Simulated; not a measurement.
GeTe: computed property card

GeTe:
Space group Fm-3m (No. 225); a = 6.0154 Å, b = 6.0154 Å, c = 6.0154 Å, α = 90.00°, β = 90.00°, γ = 90.00°

```json
[
 {"atom": "Ge", "site": "4a", "symmetry": "m-3m", "x": "0.0000", "y": "0.0000", "z": "0.0000"},
 {"atom": "Te", "site": "4b", "symmetry": "m-3m", "x": "0.5000", "y": "0.5000", "z": "0.5000"}
]
```
(The calculation used a cell of 2 atoms; values per cell refer to that cell.)

Space group Fm-3m (No. 225), rock salt; conventional cell a = b = c = 6.015 Å, α = β = γ = 90.00°.

Method: PBE (plane waves, PAW). Geometry: relaxed at this level of theory. Other levels are named where they apply.

Cell and energy:

Volume per atom: 27.21 Å³
Density: 6.11 g/cm³
Formation energy from the elements (no fitted shifts): -0.072 eV/atom

Electronic structure:

- Band gap: 0.38 eV (direct)
- Valence-band maximum: at L
- Conduction-band minimum: at L (4 equivalent valleys)
- Electron effective mass with spin–orbit coupling: 0.023, 0.023, 0.44 mₑ (principal values)
- Hole effective mass: 0.023, 0.023, 0.36 mₑ (principal values)
- Hole effective mass with spin–orbit coupling: 0.018, 0.018, 0.34 mₑ (principal values)
- HSE06 gap on the PBE cell: 0.58 eV
- Gap with spin–orbit coupling: 0.24 eV
- Z2 indices of the occupied bands with spin–orbit coupling: 0;(000)

Mechanics:

- Bulk modulus (Birch–Murnaghan fit) = 49.0 GPa
- Pressure derivative B′ = 4.4
- Elastic constants (relaxed ions, GPa) = C11 = 146, C12 = 0.5, C44 = 27.0
- Mechanical stability = stable (all eigenvalues of C positive)
- Hill bulk and shear moduli = 49.1 and 40.7 GPa
- Young's modulus = 95.6 GPa
- Poisson's ratio = 0.18
- Debye temperature from the elastic constants = 281 K

Phonons:

- Zone-centre stability: unstable, softest mode 105i cm⁻¹

Charges:

* **Bader charges**: Ge +0.42, Te -0.42 e

This is a known high-temperature phase of the composition, computed here at zero pressure and temperature. Symmetry was held in the PBE relaxation. The references are the lowest solids computed at this level, not always the standard phases. Spin–orbit coupling is left out wherever it is not named.

Potentials: the later of the program's two PAW sets.
